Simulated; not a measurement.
hypothetical NbP (CsCl type)

```
NbP
1.0
    3.10991     0.00000     0.00000
    0.00000     3.10991     0.00000
    0.00000     0.00000     3.10991
Nb P
1 1
Direct
  0.00000   0.00000   0.00000
  0.50000   0.50000   0.50000
```

Level of theory: PBE (plane waves to 420 eV, PAW, scalar-relativistic). Harmonic phonons by density-functional perturbation theory on a 16×16×16 k mesh, in cm⁻¹ and rounded to 5; i marks imaginary ones, q is in fractions of the reciprocal vectors of the cell shown, and the three acoustic modes at Γ are left out. NbP is run without spin polarisation. NbP was placed on the CsCl prototype; in this space group it isn't among the measured cells at hand, so it is a hypothetical phase, unless it forms under other conditions. NbP was relaxed with its symmetry unable to fall.

**Question.** Does any mode at Γ, X = (0.5, 0.0, 0.0), M = (0.5, 0.5, 0.0), R = (0.5, 0.5, 0.5) come out imaginary?

**Answer.** No imaginary mode at these points (lowest 110 cm⁻¹ at X = (0.5, 0.0, 0.0)); other wave vectors were not tested.

**Question.** Predict the phonon wavenumbers at Γ, X = (0.5, 0.0, 0.0), M = (0.5, 0.5, 0.0), R = (0.5, 0.5, 0.5).

**Answer.** 
```
q                              wavenumbers (cm⁻¹)
-------------------  ----------------------------
Γ                                        195 (×3)
X = (0.5, 0.0, 0.0)  110 (×2), 210, 230 (×2), 300
M = (0.5, 0.5, 0.0)  115, 155, 165 (×2), 200 (×2)
R = (0.5, 0.5, 0.5)            135 (×3), 290 (×3)
```
